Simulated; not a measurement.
With plane-wave PAW LDA, Li in the 9R (Sm type) structure (R-3m) relaxes to a = 2.994 Å, c = 21.973 Å. Li on 6c has 12 nearest neighbours from 2.99 Å (anticuboctahedral); Li on 3a has 12 nearest neighbours from 2.99 Å (cuboctahedral).

Electronic character: metallic (no gap).

An equation-of-state fit gives a bulk modulus of 15.0 GPa. The highest mode at Γ lies at 35.9 meV.

The workflow started from a Materials Project entry (that database holds measured and hypothetical structures alike); the Crystallography Open Database files this formula in space group No. 166, but the cells were not matched. It is not the phase usual at ambient conditions (space group No. 229). Symmetry was held in the LDA relaxation; whether a distortion lowers the energy is not shown. Axis ratios of metals converge slowly with the k-mesh, so a and c are less sure than the volume.

Potentials: the earlier of the program's two PAW sets. The files were generated under PBE; for other functionals the program regenerates the frozen cores, and for LDA and PBEsol the local potential too.
